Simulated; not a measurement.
# Guessed and relaxed cells of ScF₂

Recipe of this trial structure of ScF₂: random cell by space group and Wyckoff sites (P4/mmm, No. 123). Its size is a rough estimate.

start.cif

```cif
data_structure
_symmetry_space_group_name_H-M 'P4/mmm'
_symmetry_Int_Tables_number 123
_cell_length_a 3.2707
_cell_length_b 3.2707
_cell_length_c 4.4497
_cell_angle_alpha 90.000
_cell_angle_beta 90.000
_cell_angle_gamma 90.000
_cell_volume 47.60
loop_
_atom_site_label
_atom_site_type_symbol
_atom_site_symmetry_multiplicity
_atom_site_Wyckoff_symbol
_atom_site_fract_x
_atom_site_fract_y
_atom_site_fract_z
_atom_site_occupancy
Sc1 Sc 1 b 0.00000 0.00000 0.50000 1
F1 F 1 a 0.00000 0.00000 0.00000 1
F2 F 1 d 0.50000 0.50000 0.50000 1
```

Method: DFT PBE, scalar-relativistic, plane waves, PAW. Cutoff 420 eV, Gaussian smearing, Γ-centred meshes. Cell and atoms relax first on a coarse mesh, the cell is then made exact in the group found at 0.06 to 0.08 Å, and last on a converged mesh; the steps can't lower the symmetry of their start. No spin polarisation.

end.cif

```cif
data_structure
_symmetry_space_group_name_H-M 'P4/mmm'
_symmetry_Int_Tables_number 123
_cell_length_a 3.1962
_cell_length_b 3.1962
_cell_length_c 4.0980
_cell_angle_alpha 90.000
_cell_angle_beta 90.000
_cell_angle_gamma 90.000
_cell_volume 41.86
loop_
_atom_site_label
_atom_site_type_symbol
_atom_site_symmetry_multiplicity
_atom_site_Wyckoff_symbol
_atom_site_fract_x
_atom_site_fract_y
_atom_site_fract_z
_atom_site_occupancy
Sc1 Sc 1 b 0.00000 0.00000 0.50000 1
F1 F 1 a 0.00000 0.00000 0.00000 1
F2 F 1 d 0.50000 0.50000 0.50000 1
```

The symmetry stays P4/mmm (No. 123). The volume per atom shrinks by 12.0 %, from 15.9 to 14.0 Å³. The shortest distance goes from 2.22 Å (Sc–F) to 2.05 Å (Sc–F).

```yaml
Volume_per_atom: 13.95 Å³
Density: 3.29 g/cm³
Formation_energy: −3.19 eV/atom
Gap_on_the_12×12×10_mesh_of_the_3-atom_cell: 0 eV (a metal)
```

The zero of energy is the elements' standard structures at the same level (F₂ as a molecule); no fitted shifts are applied.

The last run used Gaussian smearing of 0.10 eV. An odd number of electrons in the primitive cell allows no gap without spin; a larger cell or a magnetic state could open one. A structure relaxed within its symmetry needn't be a true minimum. Another cell of the same search, in Cmmm, lies 163 meV/atom lower, so this cell isn't the stable form at this level.

Wall times, where recorded: PBE single point (2 runs, 3 atoms), 4 s each on one thread; PBE cell relaxation (3 runs, 3 to 6 atoms), 6.2 to 36 s each on 1 to 4 threads. They ran on Intel Xeon Platinum 8375C (Ice Lake). Launch command of the longest: `dft run input.yaml --threads 4 --pin off --max-ram 10240MiB --backend cpu --events-out ev --progress --plain --runs-dir out`. The times give a sense of scale, and aren't a controlled comparison. The hosts were shared, and the program was a development build.
